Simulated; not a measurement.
## From formation energies to a reaction energy: SnPbO2

These are results of DFT PBE, scalar-relativistic, plane waves, PAW, not measurements. Settings: cutoff 420 eV, Γ-centred meshes spaced at most about 0.3 Å⁻¹ (2π included), Gaussian smearing. No spin polarisation.

The zero of energy is the elements' standard structures at the same level (O₂ as a molecule); no fitted shifts are applied. The references include grey tin.

All energies are static (0 K, no zero-point motion). Weakly bound directions are ill-defined at this level, which has no dispersion term (SnO P4/nmm). These runs have no spin–orbit coupling, which can matter for Pb.

A trial structure of SnPbO2 (reached from: Pb between sheets of the CoO2 type, stage 1; relaxed: space group P6_3/mmc (No. 194), a = 3.603 Å, c = 12.347 Å) has a formation energy of -0.832 eV/atom. At its composition the lowest mixture among the elements and 15 reference phases computed alike (others may be missing) consists of these:

```csv
phase,source,ΔE_f (eV/atom)
Pb (solid),element,-0.007
SnO (P4/nmm),COD,-1.261
SnPb2O4 (P4_2/mbc),Materials Project,-1.355
```

The lowest database cell of Pb (-0.007) lies slightly below the reference, hence the non-zero entry.

**Question.** Write the balanced decomposition and find its energy per atom, per formula unit and per mole of formula units.

**Answer.** Balancing Sn, Pb and O gives 3 SnPbO2 → Pb + 2 SnO + SnPb2O4. The left side holds 12 atoms, and the products take 1/12 (Pb), 4/12 (SnO) and 7/12 (SnPb2O4) of them. The mixture therefore lies at 1/12 × (-0.007) + 4/12 × (-1.261) + 7/12 × (-1.355) = -1.211 eV/atom. The reaction energy is -1.211 − (-0.832) = -0.379 eV/atom. Times 4 atoms that is -1.516 eV per SnPbO2, and times 96.485 it is -146 kJ per mole of SnPbO2. Decomposition is downhill, so the trial structure is unstable against this mixture.
